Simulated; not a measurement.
## WC-type AcS

The computed numbers are results of PBE, scalar-relativistic (no spin polarisation) in a plane-wave PAW code at 600 eV, Γ-centred 10×10×8 mesh, 0.05 eV Gaussian smearing. The datasets are the program's generated set soft_2.

```xyz
2
Lattice="4.0967 0.0000 0.0000 -2.0483 3.5478 0.0000 0.0000 0.0000 3.9897" Properties=species:S:1:pos:R:3 pbc="T T T"
Ac    0.0000    0.0000    0.0000
S     2.0483    1.1826    1.9948
```

The start was a prototype's sites filled with these elements, not a measured cell.

Cell and atoms are those of this level's equilibrium.

The cell has space group P-6m2 (read at 0.01 Å). In it the stress is -0.04, -0.04, 0.08, 0.00, 0.00, 0.00 GPa, so the shape isn't fully relaxed, and the largest force component 0.000 eV/Å. Each change below starts from this cell, without further relaxation. Stress is in GPa, positive in compression, in the order xx, yy, zz, yz, xz, xy; energies are counted from the cell above and are free energies with the smearing's entropy, which match forces and stress in a metal.

Q: One atom was moved along a Cartesian axis, and these forces appeared. Which atom, and about how far?
```tsv
atom	Fx (eV/Å)	Fy	Fz
Ac1	0.000	0.000	-1.010
S2	0.000	0.000	1.010
```

A: Atom 1 (Ac) is moved by 0.20 Å along z; the energy changes by 101.3 meV per cell. Moving the other atom the opposite way is the same thing.

Q: What happens when atom 1 (Ac) is moved by 0.12 Å along x?

A: The energy changes by 23.2 meV per cell, and the force on it along the shift is -0.387 eV/Å (−F/u = 3.23 eV/Å²). Stress: 0.22, 0.12, 0.41, 0.00, 0.00, 0.92.
```tsv
atom	Fx (eV/Å)	Fy	Fz
Ac1	-0.387	-0.048	0.000
S2	0.387	0.048	0.000
```
In a harmonic crystal the energy would rise by −½F·u = ½ × 3.23 × 0.12² eV = 23.2 meV, which matches.

Q: What stress follows from an engineering strain of 2 % in yy, atoms carried along?

A: -0.66, -1.88, -0.82, 0.00, 0.00, 0.00 GPa; the energy changes by 7.1 meV per cell.
```tsv
atom	Fx (eV/Å)	Fy	Fz
Ac1	0.000	-0.045	0.000
S2	0.000	0.045	0.000
```
The change of the stress over the strain gives a clamped-atom stiffness of about 92 GPa for this component, a secant value that lies under the elastic constant in tension and over it in compression, by several per cent for each per cent of strain.
In a harmonic crystal the energy would rise by V(½Cε² − σ₀ε), with σ₀ the stress of the unstrained cell, = 7.0 meV, which matches.

Q: A single strain component, atoms carried along, gave the stress -1.88, -0.66, -0.82, 0.00, 0.00, 0.00. Which component, and about how large?

A: An engineering strain of 2 % in xx; the energy changes by 7.1 meV per cell.

Q: All atoms and the cell are disturbed at random:
```xyz
2
Lattice="4.1384 0.0120 -0.0221 -2.0588 3.5369 0.0500 -0.0216 0.0438 3.9778" Properties=species:S:1:pos:R:3 pbc="T T T"
Ac   -0.1933   -0.1142    0.0263
S     2.2551    1.3231    1.9645
```
Give the energy change, the stress and the forces.

A: 270.2 meV per cell; stress -0.04, 3.92, 4.91, -1.85, 0.43, -2.67 GPa.
```
atom  Fx (eV/Å)      Fy      Fz
 Ac1      0.765   0.575  -0.359
  S2     -0.765  -0.575   0.359
```

Q: All atoms and the cell are disturbed at random:
```
CELL_PARAMETERS angstrom
4.13770 -0.00078 0.00802
-2.06953 3.57214 -0.03350
0.00781 -0.03316 3.98530
ATOMIC_POSITIONS crystal
Ac 0.97717 0.00027 0.97799
S 0.68950 0.33306 0.52201
```
Give the energy change, the stress and the forces.

A: 134.0 meV per cell; stress 0.24, 0.43, 0.85, 0.41, 0.84, -1.50 GPa.
```
atom  Fx (eV/Å)      Fy      Fz
 Ac1      0.599  -0.049   0.865
  S2     -0.599   0.049  -0.865
```

No spin–orbit coupling, a notable omission for heavy elements. The cell is a metal with an odd number of electrons, and spin polarisation wasn't tried.

Time and hardware: 7 timed runs behind this (PBE single point; inputs of 2 atoms) took 18 to 78 s of wall time each (median 45 s), on 2 threads (processor not recorded). Launch command: `dft run input.yaml --threads 2 --pin off --max-ram 2662MiB --backend cpu --events-out ev --progress --plain --runs-dir out`. The program was a development build.
